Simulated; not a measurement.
MgTl (CsCl type, space group No. 221) is relaxed with plane-wave PAW r²SCAN. What lattice parameters of the conventional cell result?

a = 3.638 Å.

Space group Pm-3m (CsCl type). The workflow started from an entry of the Crystallography Open Database (COD). Whether it is the stable phase at ambient conditions was not checked. The r²SCAN relaxation kept the symmetry of its start; its stability against distortions is not shown here. Scalar-relativistic: spin–orbit coupling is off unless named, which matters more the heavier the elements.

Potentials: the later of the program's two PAW sets.
